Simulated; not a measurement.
V:
```
V
1.0
   -1.49819     1.49819     1.49819
    1.49819    -1.49819     1.49819
    1.49819     1.49819    -1.49819
V
1
Direct
  0.00000   0.00000   0.00000
```

Relaxed with PBE. Special points in fractions of this cell's reciprocal vectors: Γ (0.000, 0.000, 0.000); H (0.500, -0.500, 0.500); N (0.000, 0.000, 0.500); P (0.250, 0.250, 0.250).

Task: List the band energies nearest the Fermi level at these points for PBE (plane waves, PAW).

Result: In eV from the Fermi level; about four levels below and three above (degenerate sets whole), none deeper than 8.9 eV; … stands for higher levels left out; points with the same levels are listed once.

| k | below | above |
|---|---|---|
| Γ | -6.60 | 0.42 0.42 0.42 |
| H | -3.00 -3.00 | … |
| N | -3.18 -1.13 | 1.64 2.43 … |
| P | -1.12 -1.12 -1.12 | … |

Space group Im-3m (bcc (W type)). Symmetry was held in the PBE relaxation. The workflow began spin-polarised and lost its moments. The volume moved by 27 % from the start of the relaxation.

Potentials: the later of the program's two PAW sets.
